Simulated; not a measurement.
LaN, first-principles data

LaN:
```cif
data_LaN
_chemical_formula_sum 'La1 N1'
_space_group_name_H-M_alt 'P 1'
_space_group_IT_number 1
_cell_length_a 3.16607
_cell_length_b 3.16607
_cell_length_c 3.16607
_cell_angle_alpha 90.000
_cell_angle_beta 90.000
_cell_angle_gamma 90.000
loop_
_space_group_symop_operation_xyz
  'x, y, z'
loop_
_atom_site_label
_atom_site_type_symbol
_atom_site_fract_x
_atom_site_fract_y
_atom_site_fract_z
_atom_site_occupancy
La1 La 0.00000 0.00000 0.00000 1
N1 N 0.50000 0.50000 0.50000 1
```

Space group Pm-3m (No. 221), CsCl type; conventional cell a = 3.166 Å, b = 3.166 Å, c = 3.166 Å, α = 90.00°, β = 90.00°, γ = 90.00°.

Method: plane-wave PAW r²SCAN. Geometry: relaxed at this level of theory. Other levels are named where they apply.

### Cell and energy

| Quantity | Result |
|---|---|
| Volume per atom | 15.87 Å³ |
| Density | 8.00 g/cm³ |
| Formation energy from the elements (no fitted shifts) | -0.92 eV/atom |

### Electronic structure

| Quantity | Value |
|---|---|
| Electronic character | metallic (no gap) |
| Density of states at the Fermi level | 0.08 states/eV per atom (mean over ±0.08 eV) |
| Gap with spin–orbit coupling | none (metallic) |

### Mechanics

| Quantity | Value |
|---|---|
| Bulk modulus (Birch–Murnaghan fit) | 134 GPa |
| Pressure derivative B′ | 4.2 |
| Elastic constants (relaxed ions, GPa) | C11 = 376, C12 = 14.0, C44 = -46.1 |
| Mechanical stability | unstable (C has a negative eigenvalue) |

### Charges

| Item | Value |
|---|---|
| Bader charges | La +1.73, N -1.73 e |

The start of the workflow was typed in or built on a structure type; neither database checked (COD, Materials Project) lists it. COD files the formula under space group No. 225, so this cell is another polymorph or a model. Its standing as an ambient phase is unchecked. Symmetry was held in the r²SCAN relaxation. As this level gives no gap, shear constants depend on the k-mesh and smearing (Fermi–Dirac, 0.1 eV here). The references are the lowest solids computed at this level, not always the standard phases (solids in place of the gases). Scalar-relativistic: spin–orbit coupling is off unless named, which matters more the heavier the elements.

Potentials: the later of the program's two PAW sets.
